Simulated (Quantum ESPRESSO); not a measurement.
```
NaCNO
1.0
    1.83629     1.06019     5.06487
   -1.83629     1.06019     5.06487
    0.00000    -2.12037     5.06487
Na C N O
1 1 1 1
Direct
  0.49476   0.49476   0.49476
  0.99921   0.99921   0.99921
  0.07780   0.07780   0.07780
  0.91822   0.91822   0.91822
```
The geometry is a computed Materials Project entry, not a measured one. It is NaCNO in R3m; whether this form has been observed was not checked. Stability against distortions was not tested. Forces on the atoms reach 0.43 eV/Å at this level.

A lattice sum over point charges, one formal value an element (Na +1, C +4, N -3, O -2), with no Sternheimer factor, costs far less than a self-consistent run. Taken along the main axis of each site's self-consistent tensor, it gives:

| site | V along that axis, point charges (a.u.) |
|---|---|
| Na (atom 1) | 0.064 |
| C (atom 2) | -0.853 |
| N (atom 3) | 0.657 |
| O (atom 4) | 0.563 |

Problem. How do the values of the PAW reconstruction of the field gradient on a scalar-relativistic PBE ground state (a modified build of Quantum ESPRESSO, JTH datasets) compare?

Solution. 
| site | Vzz, PAW (a.u.) | PAW over point charges |
|---|---|---|
| Na | 0.041 | 0.7 |
| C | -0.448 | 0.5 |
| N | -0.148 | -0.2 |
| O | 1.182 | 2.1 |
Along that axis the sign differs on N.  Cores are frozen. Against all-electron runs on small test molecules, this scheme's |Vzz| missed by +9 % on C, under 1 % on N, −2 to +6 % on O. Na had no test against all-electron runs.
